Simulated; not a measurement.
WO$_{3}$ (space group Pbcm). The slice is one period of a (010) plane (indices of the conventional cell) through atoms, with edges u (3.89 Å) and v (7.48 Å, at 90° to u); positions are given as fractions (u, v). Atoms: W at (0.94, 0.25), 0.2 Å off the plane; W at (0.06, 0.75), 0.2 Å off the plane; O at (0.51, 0.75), 0.1 Å off the plane; O at (0.49, 0.25), 0.1 Å off the plane; O at (0.00, 0.50); O at (0.00, 0.00). No other atoms lie within 1 Å of the plane.

All values below come from PBEsol (plane waves to 420 eV, PAW, scalar-relativistic). k mesh 7×4×4. Inside the PAW spheres the values are not all-electron values, and peaks at nuclei hang on which shells count as valence. Spin-orbit coupling is left out, though W is heavy. This structure of WO3 comes from the Materials Project and wasn't matched to a measured cell, so whether it has been observed is unchecked; the measured cells at hand have space group No. 2 or 14, or 129 (the tetragonal high-temperature form). WO3 is run without spin polarisation. WO3 was relaxed with its symmetry unable to fall.

```
v \ u   0.00   0.13   0.27   0.40   0.53   0.67   0.80   0.93
-----  -----  -----  -----  -----  -----  -----  -----  -----
0.86   0.032  0.024  0.008  0.001  0.004  0.003  0.009  0.031
0.71   0.054  0.040  0.009  0.003  0.011  0.003  0.008  0.051
0.57   0.005  0.003  0.001  0.000  0.000  0.001  0.002  0.006
0.43   0.005  0.004  0.001  0.001  0.000  0.000  0.002  0.003
0.29   0.054  0.025  0.003  0.008  0.008  0.001  0.027  0.042
0.14   0.032  0.019  0.005  0.004  0.002  0.002  0.018  0.026
0.00   0.008  0.008  0.001  0.000  0.000  0.000  0.002  0.011
```

Values: density of the lowest conduction band (whole band as if filled, smooth part) in e/Å³. 

Around which element is the density of the lowest conduction band (whole band as if filled, smooth part) largest on this plane?

W. Mean over a disc round each atom, of radius 0.45 times the shortest bond: W 0.039, O 0.006 e/Å³.
